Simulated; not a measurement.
Cells of MgB2 relaxed with PBE (plane waves to 420 eV, PAW, scalar-relativistic), each with a space-group label. One label is wrong.

**A**, labelled Fmm2 (No. 42)
```
CELL_PARAMETERS angstrom
      0.00000     2.69304     3.77030
      1.55725     0.00000     3.77030
      1.55725     2.69304     0.00000
ATOMIC_POSITIONS crystal
  B  0.37243 0.70278 0.29723
  B  0.70278 0.37243 0.62757
  Mg 0.82903 0.82903 0.17097
```

**B**, labelled P-62m (No. 189)
```xyz
6
Lattice="-2.1280 2.1280 4.3029 2.1280 -2.1280 4.3029 2.1280 2.1280 -4.3029" Properties=species:S:1:pos:R:3 pbc="T T T"
B      1.2608     0.0000     0.0000
B      2.9953     0.0000     0.0000
B      0.0000     1.2608     0.0000
B      0.0000     2.9953     0.0000
Mg     2.1280     0.0000     2.1515
Mg     0.0000     2.1280     2.1515
```

**C**, labelled P4₂/mnm (No. 136)
```yaml
crystal:
  lattice:
    - [4.33320, 0.00000, 0.00000]
    - [0.00000, 4.33320, 0.00000]
    - [0.00000, 0.00000, 4.72261]
  atoms:
    - { symbol: Mg, position: [0.00000, 0.00000, 0.00000] }
    - { symbol: Mg, position: [0.50000, 0.50000, 0.50000] }
    - { symbol: B, position: [0.37140, 0.37140, 0.00000] }
    - { symbol: B, position: [0.87140, 0.12860, 0.50000] }
    - { symbol: B, position: [0.12860, 0.87140, 0.50000] }
    - { symbol: B, position: [0.62860, 0.62860, 0.00000] }
```

**D**, labelled P6/mmm (No. 191)
```xyz
6
Lattice="3.1006 0.0000 0.0000 -1.5503 2.6852 0.0000 0.0000 0.0000 8.0643" Properties=species:S:1:pos:R:3 pbc="T T T"
B      0.0000     1.7902     0.9545
B      1.5503     0.8951     0.9545
B      1.5503     0.8951     7.1098
B      0.0000     1.7902     7.1098
Mg     0.0000     0.0000     2.5619
Mg     0.0000     0.0000     5.5024
```

Problem. Which label is wrong, and what should it be (tolerance 0.01 Å)?

Solution. B: its symmetry is I4/mmm (No. 139), tI12; a = b = 4.256 Å, c = 8.606 Å, α = β = γ = 90.00°.

Each run could gain symmetry but not lose that of its start, so entries can be saddle points. All of these are generated cells (placed on structure types, drawn at random, substituted or restacked) that were not matched to a known phase here.

No spin polarisation in the result.
